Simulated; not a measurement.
Consider the following.

AlN:
```xyz
2
Lattice="0.0000 2.0353 2.0353 2.0353 0.0000 2.0353 2.0353 2.0353 0.0000" Properties=species:S:1:pos:R:3 pbc="T T T"
Al     0.0000     0.0000     0.0000
N      2.0353     2.0353     2.0353
```

This is the PBE-relaxed structure.

Problem. All from DFT-PBE with PAW potentials, unless another level is named. Give the Born charges (a third of the trace).

Solution. Al +2.99, N -2.99 e.

Problem. Predict the static dielectric constant ε0 (ions relaxed, cell fixed).

Solution. 19.8.

Problem. Next, the electronic dielectric constant ε∞ (DFPT)?

Solution. 5.19.

Space group Fm-3m (rock salt). This is a known high-pressure phase of the composition, computed here at zero pressure and temperature. The PBE relaxation kept the symmetry of its start; phonons on a q-mesh show no instability.

Potentials: the later of the program's two PAW sets.
